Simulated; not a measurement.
CF4 on a (111) slab of Cu (Fm-3m (No. 225)), 3 planes, outer planes Cu (top) and Cu (bottom), 1 a cell of 22.0 Å², relaxed and still whole (its atoms last):

```xyz
17
Lattice="5.0394 0.0000 0.0000 -2.5197 4.3642 0.0000 0.0000 0.0000 24.1356" Properties=species:S:1:pos:R:3 pbc="T T T"
Cu    1.2598    0.7274    8.0000
Cu    0.0000    2.9095    8.0000
Cu    3.7795    0.7274    8.0000
Cu    2.5197    2.9095    8.0000
Cu    2.5201    1.4554   10.0708
Cu    1.2601    3.6372   10.0702
Cu    0.0002    1.4554   10.0707
Cu   -1.2596    3.6371   10.0703
Cu   -1.2593    2.1830   12.1424
Cu    0.0010    0.0010   12.1387
Cu    1.2601    2.1831   12.1407
Cu    2.5200    0.0012   12.1391
F     3.8658   -0.4814   17.3899
C     3.8552   -0.4876   16.0530
F     3.2266    0.6050   15.6085
F     5.1123   -0.4957   15.5988
F     3.2162   -1.5783   15.6187
```

All numbers below come from DFT PBE+D3(BJ), scalar-relativistic, plane waves, PAW. Plane waves to 420 eV, a k mesh through Γ of 4×4×1 on the computed 17-atom cell and Gaussian smearing (0.10 eV); no spin polarisation. The cell repeats along c with a dipole correction in the vacuum.

It binds with 0.21 eV a molecule against the clean slab and the free molecule (no zero-point or thermal terms); its shortest contact is F–Cu 3.50 Å. Take first-order desorption with no barrier to adsorption, no reaction on the face and an assumed prefactor of 10^13 s⁻¹.

Q: How long does a molecule stay at 473 K?

A: τ = ν⁻¹·exp(E/k_BT) with k_BT = 0.0408 eV: E/k_BT = 5.2, so τ ≈ 2×10^-11 s. At about one hit a site a second (10⁻⁶ mbar) the coverage is near τ × 1 s⁻¹, so a layer needs more than atmospheric pressure.

Q: Where does its peak lie in a desorption experiment heated at 2 K/s?

A: The peak obeys E/(k_B·T_p²) = (ν/β)·exp(−E/k_BT_p). Solving gives T_p ≈ 81 K (E/k_BT_p = 30.2). An error of 0.1 eV in E moves it by about 38 K, and larger molecules have larger prefactors, which lowers it.

Q: Is this physisorption or chemisorption?

A: The tightest contact, F–Cu 3.50 Å, is 1.85 times the sum of covalent radii, and deformation and lateral interaction add up to -0.05 eV; about 0.01 e cross the plane between them. This is physisorption.

Spin polarisation was left out, and a magnetic state may lie lower.

Wall time of the runs, where recorded: PBE+D3(BJ) cell relaxation, 3.8 s on 8 threads; PBE+D3(BJ) single point (3 runs, 5 to 17 atoms), 4.5 to 32 s each on 4 threads; PBE+D3(BJ) relaxation (4 runs, 5 to 17 atoms), 11 s to 7.7 min each on 4 to 8 threads. They ran on Arm Neoverse V2 or Intel Xeon Platinum 8259CL (Skylake/Cascade Lake). Launch command of the longest: `dft run input.yaml --threads 4 --pin off --max-ram 10240MiB --backend cpu --events-out ev --progress --plain --runs-dir out`. This isn't a like-for-like benchmark. The hosts were shared with other jobs. The program was a development build.
